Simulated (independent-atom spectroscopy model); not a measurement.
Simulated ion backscattering from a thin film (Rutherford cross sections with L'Ecuyer screening, mean atomic weights, no energy loss or resonances); ideal resolution, and atoms about as light as the ion give no peak. Conditions: 1 MeV ⁴He ions, scattering angle 120°.

Q: Which composition gives this spectrum?

```tsv
energy (keV)	relative intensity
901	100.0
918	34.9
940	31.2
```

In this model the signal per atom, relative to the largest, is 0.400 for the peak at 901, 0.559 for the peak at 918, 1.00 for the peak at 940.

A. Ce₅In₄Pt₂
B. CeIn₂Pt₂
C. Ce₂In₈Pt
D. Ce₂InPt₂

A: C. Assignments: 901 In, 918 Ce, 940 Pt. Intensity over signal per atom gives In 100.0/0.400 ≈ 250, Ce 34.9/0.559 ≈ 62, Pt 31.2/1.00 ≈ 31, in the ratio 8 : 2 : 1.
